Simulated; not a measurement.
Bulk modulus by a P(V) fit from PBEsol minus that from r²SCAN (% of the latter), each on its own relaxed cell (plane waves, PAW; no spin–orbit coupling, no Hubbard U), over 21 phases of the class «oxides of main-group elements and zinc» (some with hydrogen or phosphorus): what sign and size do you expect?

Mean -5 %, median -5 %, mean absolute 5 %; eight in ten lie between -6 and -1 %, and the highest is zero within rounding.

Some cases that may be named, with their rank among the 21 from the lowest: SiO2, P4_12_12 (Si on 4a, O on 8b) -13 % (rank 1); SiO2, rutile -6 % (rank 5); Mg2ZnO3, P-3m1 (Mg on 2d, Zn on 1a, O on 2d, O on 1b) -5 % (rank 11); Zn3InGaO6, R3m (Pearson symbol hR11) -4 % (rank 13); CsPH2O4, P2_1 (Pearson symbol mP16) -1 % (rank 19); SnO, zinc blende 0 % (rank 21).

The phases are those computed here (of each formula those with measured values and the lowest at some level), not a balanced benchmark, and neither functional is the truth. Pairs that end in unlike spin orders or unlike minima (c/a over 6 % apart, 30 % for weakly bound crystals), magnets with 4f shells, solids of gases and phases set aside for tests are left out.

Typed or built starts, not in the databases checked: SnO, zinc blende. Not the usual ambient phase: SiO2, P4_12_12 (cristobalite; the usual one is quartz); SiO2, rutile; SnO, zinc blende. Standing as an ambient phase not checked: Mg2ZnO3, P-3m1 (Mg on 2d, Zn on 1a, O on 2d, O on 1b); Zn3InGaO6, R3m (Pearson symbol hR11); CsPH2O4, P2_1 (Pearson symbol mP16). Perhaps ordered models of mixed-site phases: Mg2ZnO3, P-3m1 (Mg on 2d, Zn on 1a, O on 2d, O on 1b). Unstable at this level: SnO, zinc blende with PBEsol; SnO, zinc blende with r²SCAN. All cells were relaxed under the symmetry of their starts (and spin orders); stability against distortions was not tested throughout. Spin–orbit coupling is left out wherever it is not named.

Potentials: the later of the program's two PAW sets.

The program is a plane-wave DFT code.
